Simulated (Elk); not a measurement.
## Fe (Fmmm): Fourier components of the computed spin density

```
Fe
1.0
     1.70008   -1.72624    0.00000
     1.70008    1.72624    0.00000
     0.00000    0.00000    3.70970
Fe
2
Direct
  0.50000 0.50000 0.50000
  0.00000 0.00000 0.00000
```

The geometry is a structure from the Materials Project, held fixed and not relaxed.

Functional, mesh and filling: LDA, 12×12×8 k mesh, Fermi–Dirac smearing of 0.08 eV. Elk is version 11.2.3 with local patches, all-electron APW+lo. Site moments are integrated in spheres about the atoms. Seed fields start moments on Fe1↓, Fe2↑.

Site moments (μB): Fe1 -1.37, Fe2 1.37. Cell moment 0.00 μB.

F_M is the Fourier component of the spin density over the cell (no orbital part, no thermal factor), F_c that of the electron density; indices refer to the reciprocal vectors of the cell shown.

```tsv
h k l	equivalent reflections	sin θ/λ (1/Å)	size of F_M (μB/cell)	size of F_c (e/cell)
0 0 0	1	0.000	0.000	?
0 0 1	2	0.135	?	0.00
1 0 0	4	0.206	1.935	0.00
-1 0 -1	8	0.247	0.000	36.62
0 0 -2	2	0.270	0.000	35.08
1 -1 0	2	0.290	0.000	33.76
-1 -1 0	2	0.294	0.000	?
-1 1 1	4	0.319	1.226	0.00
-1 -1 1	4	0.324	1.196	0.00
0 1 -2	8	0.340	1.076	0.00
1 -1 2	4	0.396	0.000	27.79
1 1 2	4	0.399	0.000	27.63
0 0 3	2	0.404	0.775	0.00
2 0 0	4	0.413	0.000	26.98
-2 0 -1	8	0.434	0.573	0.00
-1 0 3	8	0.454	0.000	25.00
2 -1 0	4	0.459	0.582	0.00
1 2 0	4	0.464	0.568	0.00
```

Q: What belongs in the row "0 0 1", column "size of F_M (μB/cell)"?

A: 2.392.

Q: Give the missing entry: row "-1 -1 0", column "size of F_c (e/cell)".

A: 33.48.

Q: What belongs in the row "0 0 0", column "size of F_c (e/cell)"?

A: 52.00.

The magnetic state is the one that this cell and start allow. It needn't be the compound's measured order, which may need a larger cell or be absent.

Time and hardware: the Elk run behind this (2 atoms in its input) took 6 min of wall time on 2 threads of Arm Neoverse V2. Launch command: `OMP_NUM_THREADS=2 elk`. The host was shared, so the time is rough.
